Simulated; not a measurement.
Two runs on Cs3Pt

Structure from Materials Project entry mp-1064000 (possibly hypothetical), not relaxed further.

First run: DFT, PBE, all-electron LAPW, scalar-relativistic.

Command: `dft run input.yaml --threads 1 --pin off --max-ram 4096MiB --backend cpu --events-out ev --progress --plain --runs-dir out` The run took 38 s on 1 thread of Intel(R) Xeon(R) 6975P-C (Granite Rapids), with other jobs on the host.

```yaml
crystal:
  lattice:
    - [5.777653, 0.0, 0.0]
    - [0.0, 5.777653, 0.0]
    - [0.0, 0.0, 5.777653]
  atoms:
    - { symbol: Cs, position: [0.0, 0.0, 0.5] }
    - { symbol: Cs, position: [0.0, 0.5, 0.0] }
    - { symbol: Cs, position: [0.5, 0.0, 0.0] }
    - { symbol: Pt, position: [0.5, 0.5, 0.5] }
kpoints:
  mp_grid: { grid: [6, 6, 6] }
  band_path:
    path:
      - [0.0, 0.0, 0.0]
      - [0.0, 0.5, 0.0]
      - [0.5, 0.5, 0.0]
      - [0.0, 0.0, 0.0]
      - [0.5, 0.5, 0.5]
      - [0.0, 0.5, 0.0]
      - [0.5, 0.5, 0.5]
      - [0.5, 0.5, 0.0]
    npoints: 14
scf:
  occupations: { method: fermi_dirac, width: 0.08 }
hamiltonian:
  xc: pbe
  pseudopotentials: { kind: all_electron, lapw: { basis_error: 0.001 } }
output:
  forces: true
  stress: true
  eigenvalues: true
  populations: true
  dos: { projected: true, de: 0.2, e_range: [-14, 8] }
```

Result: converged; pressure -0.31 GPa; 12 SCF iterations.

Spin polarisation is left out, and whether a magnetic state lies lower isn't shown here.

Spin–orbit coupling is left out, though it moves levels of the heavy atoms by tenths of an eV or more.

The input is then changed:

```diff
@@ -10,5 +10,5 @@
     - { symbol: Pt, position: [0.5, 0.5, 0.5] }
 kpoints:
-  mp_grid: { grid: [6, 6, 6] }
+  mp_grid: { grid: [5, 5, 5] }
   band_path:
     path:
@@ -32,4 +32,3 @@
   eigenvalues: true
   populations: true
-  dos: { projected: true, de: 0.2, e_range: [-14, 8] }
```

Problem. What does the second run give?

Solution. It converged; energy at zero smearing +2.0 meV/atom from the first run; pressure -0.26 GPa; 12 SCF iterations.

The results part of its log:

```
SCF 1 converged in 12 iterations: F = -1136613.148948 eV  dr2 = 3.81e-9
NSCF: frozen V_eff on 99 k-points
SCF converged after 12 iterations
Free energy (F): -1136613.148948 eV
Harris-Foulkes:  -1136613.148948 eV  (|F-HF|=1.89e-8)
Internal energy: -1136613.105056 eV  (E = F + TS)
E sigma→0 (E₀):  -1136613.127002 eV
Entropy (-TS):   -0.043892 eV (-10.973 meV/atom)
Fermi energy:    9.371477 eV
--- Per-component energies (eV) ---
  E_band       = -5714.135044
  E_kinetic    = 1244638.192083
  E_xc         = -25416.716537
  E_electrostatic = -2355834.580602  (all electrons and nuclei)
  E_smearing   = -0.043892  (= −TS)
  E_closure    = 0.000000  (closes the sum)
  E_atoms      = -1136605.357326  (free atoms, spherical and without spin; not in F)
  Σ components = -1136613.148948   (vs F -1136613.148948, Δ=0.00e0)
  Basis errors (estimates in eV, not in F): energy 3.2e-4 per atom: plane waves 2.8e-4 (1.4e-4 summed), levels above the bands 1.1e-25, relativity 2.3e-8, radial functions 3.8e-5, core shells 3.4e-7; eigenvalues (radial functions only) 3.2e-6; not estimated: angular momenta, meshes, grids; target (lapw.basis_error) 1.0e-3; muffin-tin radii Cs 1.937 Å, Pt 2.148 Å
--- Forces (eV/Å), atoms counted from 1 ---
  atom   1  Cs    -0.00000000    -0.00000000     0.00000000
  atom   2  Cs    -0.00000000     0.00000000     0.00000000
  atom   3  Cs    -0.00000000    -0.00000000    -0.00000000
  atom   4  Pt    -0.00000000    -0.00000000    -0.00000000
  max |Σ_I F_I| component: 3.62e-30 eV/Å
--- Stress (GPa, compression-positive) ---
       -0.261639      -0.000000       0.000000
       -0.000000      -0.261639       0.000000
        0.000000       0.000000      -0.261639
  P = ⅓ Tr σ = -0.2616 GPa (-2.616 kbar)
--- Band table (eV; the first three rows and the last of 10) ---
  k-point 0: bands = ["-148.1243", "-148.1243", "-148.1243", "-148.0989", "-148.0989", "-148.0989", "-148.0989", "-148.0989", "-148.0989", "-87.0327", "-61.6422", "-61.6421", "-61.6421", "-61.6399", "-61.6399", "-61.6399", "-61.6397", "-61.6397", "-61.6397", "-61.6187", "-61.6187", "-61.6186", "-61.6160", "-61.6160", "-61.6160", "-55.5897", "-55.5894", "-55.5894", "-55.5894", "-55.5891", "-55.5891", "-55.5891", "-41.2920", "-41.2920", "-41.2920", "-14.3247", "-14.0961", "-14.0961", "-1.6258", "-1.6258", "-1.6258", "-0.8519", "-0.8519", "-0.8519", "-0.5651", "-0.5651", "-0.5651", "6.3577", "7.8839", "7.8839", "8.0188", "8.0188", "8.0188", "8.2977", "10.8949", "10.8949", "10.8949", "11.1111", "11.1111", "12.5125", "12.5125", "12.5125", "13.7682", "14.3807", "14.3807"]
  k-point 1: bands = ["-148.1243", "-148.1243", "-148.1243", "-148.0989", "-148.0989", "-148.0989", "-148.0989", "-148.0989", "-148.0989", "-87.0327", "-61.6422", "-61.6421", "-61.6421", "-61.6399", "-61.6398", "-61.6398", "-61.6397", "-61.6397", "-61.6397", "-61.6187", "-61.6187", "-61.6186", "-61.6160", "-61.6160", "-61.6160", "-55.5897", "-55.5894", "-55.5894", "-55.5894", "-55.5891", "-55.5891", "-55.5891", "-41.2920", "-41.2920", "-41.2920", "-14.3059", "-14.1156", "-14.0958", "-1.5756", "-1.5756", "-1.5513", "-0.8803", "-0.8803", "-0.8681", "-0.7012", "-0.6043", "-0.6043", "6.6076", "7.9574", "7.9583", "8.0367", "8.0828", "8.0828", "8.5889", "10.5230", "10.9023", "10.9597", "10.9597", "11.3556", "12.2255", "12.2890", "12.2890", "13.9482", "14.2201", "14.6118"]
  k-point 2: bands = ["-148.1243", "-148.1243", "-148.1243", "-148.0989", "-148.0989", "-148.0989", "-148.0989", "-148.0989", "-148.0989", "-87.0327", "-61.6421", "-61.6421", "-61.6421", "-61.6399", "-61.6398", "-61.6398", "-61.6398", "-61.6398", "-61.6397", "-61.6187", "-61.6187", "-61.6187", "-61.6160", "-61.6160", "-61.6160", "-55.5897", "-55.5894", "-55.5894", "-55.5894", "-55.5891", "-55.5891", "-55.5891", "-41.2920", "-41.2920", "-41.2920", "-14.2618", "-14.1606", "-14.0953", "-1.4715", "-1.4715", "-1.3366", "-1.0113", "-0.9609", "-0.9609", "-0.8940", "-0.6555", "-0.6555", "7.1267", "8.0664", "8.0718", "8.1476", "8.1943", "8.1943", "9.0502", "9.6240", "10.9113", "10.9113", "10.9159", "12.0245", "12.4753", "12.4753", "12.5487", "12.8182", "13.4888", "13.9092"]
  k-point 9: bands = ["-148.1243", "-148.1243", "-148.1243", "-148.0989", "-148.0989", "-148.0989", "-148.0989", "-148.0989", "-148.0989", "-87.0327", "-61.6421", "-61.6421", "-61.6421", "-61.6398", "-61.6398", "-61.6398", "-61.6398", "-61.6398", "-61.6398", "-61.6187", "-61.6187", "-61.6187", "-61.6160", "-61.6159", "-61.6159", "-55.5897", "-55.5894", "-55.5894", "-55.5894", "-55.5891", "-55.5891", "-55.5891", "-41.2920", "-41.2920", "-41.2920", "-14.1856", "-14.1635", "-14.1635", "-2.0386", "-1.4342", "-1.4192", "-1.4192", "-0.7295", "-0.7295", "-0.5359", "-0.5359", "-0.5304", "7.0406", "8.0151", "8.0204", "8.0204", "8.2250", "8.2250", "10.0088", "10.5074", "10.5074", "11.1005", "11.4549", "11.4549", "12.1967", "12.4564", "12.4564", "12.8058", "13.9118", "13.9118"]
--- Löwdin populations: 4 sites ---
  site symbol       q [e]
     0     Cs     54.3985
     1     Cs     54.3985
     2     Cs     54.3985
     3     Pt     79.2083
  spilling = 0.002454 (of n_electrons = 243.000000)
```
